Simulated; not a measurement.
The lowest calculated structure of GaCuSe$_{2}$ and denser ones, each relaxed at zero pressure. These are r2SCAN (plane waves to 500 eV, PAW, scalar-relativistic) values and carry that method's errors.

| structure | E − E(first row) (eV/atom) | V (Å³/atom) |
|---|---|---|
| I-42d, tI16, chalcopyrite type | 0 | 21.81 |
| P4₂/nnm, tP8 | 0.89 | 19.07 |
| R-3m, hR4, AFLOW prototype ABC2_hR4_166_a_b_c (F5_1, as in NaCrS2) | 0.26 | 18.18 |

**Question.** Estimate from H = E + PV, with the volumes held at these values, the pressure at which each denser structure becomes favourable over the chalcopyrite type. Which of these comes first?

**Answer.** The enthalpies cross at P = ΔE / (−ΔV); 1 eV/Å³ is 160.2 GPa.
- R-3m, hR4, AFLOW prototype ABC2_hR4_166_a_b_c (F5_1, as in NaCrS2): 0.26 / (21.81 − 18.18) × 160.2 ≈ 11 GPa
- P4₂/nnm, tP8: 0.89 / (21.81 − 19.07) × 160.2 ≈ 52 GPa (too high for this estimate to mean much; R-3m is both lower in energy and denser, so in this estimate P4₂/nnm is never the most favourable of the three)

First among these: R-3m, hR4, AFLOW prototype ABC2_hR4_166_a_b_c (F5_1, as in NaCrS2), near 11 GPa. This leaves out the compression of both phases, so the common tangent of the full E(V) curves can lie elsewhere, the more so the higher the pressure; energy differences of these cells are good to about 0.01 eV/atom.

2 runs with a doubtful electronic state, a coarser numerical grid, an end not at rest or a source that can't be used are left out. Each run could gain symmetry but not lose that of its start, so entries can be saddle points. From databases, or of a type measured for this composition: I-42d, tI16, chalcopyrite type; the others are generated cells (placed on structure types, drawn at random, substituted or restacked) that were not matched to a known phase here. Static energies at zero pressure. Each cell has its own k-point mesh; energy differences are given only to the digits this allows. No spin polarisation in the result.
